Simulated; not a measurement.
Sn in space group I4/mmm (No. 139; Sn on 8h) at seven volumes, the unnamed program at the PBEsol level (PAW), shape and atoms relaxed at each. One row is withheld.

```tsv
V (Å³/atom)	P (GPa)
33.681	4.45
34.791	2.72
35.902	1.25
37.012	0.00
38.122	?
39.233	-1.92
40.343	-2.66
```

Question: Fit the shown pressures and predict the withheld one.

Answer: Third-order Birch–Murnaghan: P = (3/2)B₀(x^(7/2) − x^(5/2))[1 + (3/4)(B′ − 4)(x − 1)] with x = (V₀/V)^(2/3). Least squares on the six rows gives V₀ = 37.020 Å³/atom, B₀ = 37.81 GPa, B′ = 4.64. At V = 38.122, x = 0.9806 and P = -1.04 GPa. The run itself gave -1.04 GPa.

This is a hypothetical structure, made by putting Sn on the sites of a known structure type, not a known phase of tin. Symmetry was held in the PBEsol relaxation; whether a distortion lowers the energy is not shown. The volume moved by 38 % from the start of the relaxation. Scalar-relativistic: spin–orbit coupling is off unless named, which matters more the heavier the elements.

Potentials: the earlier of the program's two PAW sets. The files were generated under PBE; for other functionals the program regenerates the frozen cores, and for LDA and PBEsol the local potential too.
